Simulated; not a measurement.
**RaSn3 in the AuCu3-type structure**

Method: PBE, scalar-relativistic; no spin polarisation; PAW, 600 eV, Γ-centred 8×8×8 mesh, 0.05 eV Gaussian smearing. The datasets are the program's generated set soft_2.

```xyz
4
Lattice="5.0845 0.0000 0.0000 0.0000 5.0845 0.0000 0.0000 0.0000 5.0845" Properties=species:S:1:pos:R:3 pbc="T T T"
Ra    0.0000    0.0000    0.0000
Sn    0.0000    2.5422    2.5422
Sn    2.5422    2.5422    0.0000
Sn    2.5422    0.0000    2.5422
```

This is a trial structure made by placing the elements on a prototype's sites, so it needn't be the stable form.

The cell has space group Pm-3m (read at 0.01 Å). In it the stress is 0.04, 0.04, 0.04, 0.00, 0.00, 0.00 GPa and the largest force component 0.000 eV/Å. Each change below starts from this cell, without further relaxation. Stress is in GPa, positive in compression, in the order xx, yy, zz, yz, xz, xy; energies are counted from the cell above and are free energies with the smearing's entropy, which match forces and stress in a metal.

Problem. One atom was moved along a Cartesian axis, and these forces appeared. Which atom, and about how far?
```
atom  Fx (eV/Å)     Fy     Fz
 Ra1      0.569  0.000  0.000
 Sn2     -0.139  0.000  0.000
 Sn3      0.031  0.000  0.000
 Sn4     -0.461  0.000  0.000
```

Solution. Atom 4 (Sn) is moved by 0.20 Å along x; the energy changes by 44.4 meV per cell.

Problem. One atom was moved along a Cartesian axis, and these forces appeared. Which atom, and about how far?
```tsv
atom	Fx (eV/Å)	Fy	Fz
Ra1	0.000	-0.416	0.000
Sn2	0.000	0.226	0.000
Sn3	0.000	0.226	0.000
Sn4	0.000	-0.037	0.000
```

Solution. Atom 1 (Ra) is moved by 0.08 Å along y; the energy changes by 16.6 meV per cell.

Problem. What stress follows from an engineering strain of -1 % in xz, atoms carried along?

Solution. 0.05, 0.04, 0.05, 0.00, 0.26, 0.00 GPa; the energy changes by 1.1 meV per cell.
The change of the stress over the strain gives a clamped-atom stiffness of about 26 GPa for this component.
In a harmonic crystal the energy would rise by V(½Cε² − σ₀ε), with σ₀ the stress of the unstrained cell, = 1.1 meV, which matches.

Problem. What stress follows from an engineering strain of -2 % in xx, atoms carried along?

Solution. 1.44, 0.52, 0.52, 0.00, 0.00, 0.00 GPa; the energy changes by 11.8 meV per cell.
The change of the stress over the strain gives a clamped-atom stiffness of about 70 GPa for this component, a secant value that lies under the elastic constant in tension and over it in compression, by several per cent for each per cent of strain.
In a harmonic crystal the energy would rise by V(½Cε² − σ₀ε), with σ₀ the stress of the unstrained cell, = 12.1 meV, which matches.

For elements this heavy, spin–orbit coupling would shift levels and gaps; it isn't included here.

Timing: 5 timed runs behind this (PBE single point; inputs of 4 atoms) took 44 s to 2 min of wall time each (median 66 s), on 2 threads (processor not recorded). The program was a development build.
